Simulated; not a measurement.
## RaGa in the NaTl-type structure

Method: PBE, scalar-relativistic; no spin polarisation; PAW, 600 eV, 8×8×8 k-mesh, Gaussian smearing of 0.05 eV. The datasets are the program's generated set soft_2.

```xyz
4
Lattice="0.0000 4.1761 4.1761 4.1761 0.0000 4.1761 4.1761 4.1761 0.0000" Properties=species:S:1:pos:R:3 pbc="T T T"
Ra    6.2641    6.2641    6.2641
Ra    4.1761    4.1761    4.1761
Ga    0.0000    0.0000    0.0000
Ga    2.0880    2.0880    2.0880
```

The cell came from substitution into a structure type; no database entry of this phase was matched, which doesn't show that none exists.

The cell is relaxed to zero pressure at this level.

The cell has space group Fd-3m (read at 0.01 Å). In it the stress is 0.04, 0.04, 0.04, 0.00, 0.00, 0.00 GPa and the largest force component 0.000 eV/Å. Each change below starts from this cell, without further relaxation. Stress is in GPa, positive in compression, in the order xx, yy, zz, yz, xz, xy; energies are counted from the cell above and are free energies with the smearing's entropy, which match forces and stress in a metal.

**Question.** What happens when atom 1 (Ra) is moved by 0.05 Å along z?

**Answer.** The energy changes by 3.8 meV per cell, and the force on it along the shift is -0.152 eV/Å (−F/u = 3.03 eV/Å²). Stress: 0.06, 0.06, 0.04, 0.00, 0.00, -0.34.
```
atom  Fx (eV/Å)     Fy      Fz
 Ra1      0.000  0.000  -0.152
 Ra2      0.000  0.000   0.106
 Ga3      0.000  0.000   0.046
 Ga4      0.000  0.000   0.000
```
In a harmonic crystal the energy would rise by −½F·u = ½ × 3.03 × 0.05² eV = 3.8 meV, which matches.

**Question.** What happens when atom 3 (Ga) is moved by 0.08 Å along y?

**Answer.** The energy changes by 3.1 meV per cell, and the force on it along the shift is -0.075 eV/Å (−F/u = 0.94 eV/Å²). Stress: 0.07, 0.05, 0.07, 0.00, -0.17, 0.00.
```tsv
atom	Fx (eV/Å)	Fy	Fz
Ra1	0.000	0.072	0.000
Ra2	0.000	0.001	0.000
Ga3	0.000	-0.075	0.000
Ga4	0.000	0.002	0.000
```
In a harmonic crystal the energy would rise by −½F·u = ½ × 0.94 × 0.08² eV = 3.0 meV, which matches.

**Question.** What stress follows from an engineering strain of 1 % in yy, atoms carried along?

**Answer.** -0.23, -0.01, -0.23, 0.00, 0.00, 0.00 GPa; the energy changes by -0.2 meV per cell.
The stress across the strain changes more than along it (C12 over C11 with clamped atoms), which a stable cubic crystal can't show: the cell is unstable or the mesh too coarse.
The change of the stress over the strain gives a clamped-atom stiffness of about 5.1 GPa for this component, a secant value that lies under the elastic constant in tension and over it in compression, by several per cent for each per cent of strain.

**Question.** What stress follows from an engineering strain of -2 % in zz, atoms carried along?

**Answer.** 0.62, 0.62, 0.18, 0.00, 0.00, 0.00 GPa; the energy changes by 1.9 meV per cell.
The stress across the strain changes more than along it (C12 over C11 with clamped atoms), which a stable cubic crystal can't show: the cell is unstable or the mesh too coarse.
The change of the stress over the strain gives a clamped-atom stiffness of about 6.6 GPa for this component, a secant value that lies under the elastic constant in tension and over it in compression, by several per cent for each per cent of strain.
In a harmonic crystal the energy would rise by V(½Cε² − σ₀ε), with σ₀ the stress of the unstrained cell, = 2.0 meV, close to the run's value; the rest has the sign of the anharmonic part, which a secant stiffness overstates.

Spin–orbit coupling, which matters for such heavy elements, is left out.

Cost: 5 timed runs behind this (PBE single point; inputs of 4 atoms) needed 42 to 87 s of wall time each (median 81 s), on 2 threads (processor not recorded). The program was a development build.
